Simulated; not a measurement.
Phonons of hypothetical Zr (diamond) at Γ, L = (0.5, 0.0, 0.0), X = (0.5, 0.5, 0.0).

hypothetical Zr (diamond)

```xyz
2
Lattice="0.0000 3.1391 3.1391 3.1391 0.0000 3.1391 3.1391 3.1391 0.0000" Properties=species:S:1:pos:R:3 pbc="T T T"
Zr     1.5696     1.5696     1.5696
Zr     0.0000     0.0000     0.0000
```

Calculation: PBE (plane waves to 420 eV, PAW, scalar-relativistic). Harmonic phonons by density-functional perturbation theory on a 14×14×14 k mesh, in cm⁻¹ and rounded to 5; i marks imaginary ones, q is in fractions of the reciprocal vectors of the cell shown, and the three acoustic modes at Γ are left out. The program warned that its band solver left a few bands short of their tolerance. Zr is run without spin polarisation. Zr was placed on the diamond prototype; in this space group it isn't among the measured cells at hand, so it is a hypothetical phase, unless it forms under other conditions; the measured cells at hand have space group No. 194 (hcp, the ambient phase) or 229 (bcc, the high-temperature phase). Zr was relaxed with its symmetry unable to fall.

```
q                               wavenumbers (cm⁻¹)
-------------------  -----------------------------
Γ                                        130i (×3)
L = (0.5, 0.0, 0.0)   180i, 95i (×2), 95i (×2), 75
X = (0.5, 0.5, 0.0)  155i (×2), 125i (×2), 50 (×2)
```

The structure is unstable at this level: the lowest mode is 180i cm⁻¹ at L = (0.5, 0.0, 0.0).

Highest mode: 75 cm⁻¹ at L = (0.5, 0.0, 0.0).
